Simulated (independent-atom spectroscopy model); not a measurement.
## ZnO: electron backscattering and penetration

Material: ZnO, density 5.61 g/cm³ (nominal value). Simulated by single-scattering Monte Carlo in a thick homogeneous target (6000 tracks per energy, so values carry statistical noise): Dirac partial-wave elastic cross sections of free atoms and continuous slowing down by the Joy-Luo formula, without straggling or secondary electrons. Tracks are followed down to 3 % of the beam energy or 100 eV, whichever is larger.

Beam tilt 0° from the normal.

```tsv
beam (keV)	backscatter coefficient	mean exit energy / beam energy	depth holding 99 % of tracks (nm)	median deposition depth (nm)	radius holding 90 % of exits (nm)
7	0.27	0.67	280	91	160
10	0.26	0.68	510	160	280
25	0.27	0.67	2300	760	1400
```

Run: 0.81 s of CPU time on 1 thread of Intel(R) Xeon(R) Processor @ 2.60GHz (shared host), peak memory 0.87 GiB.
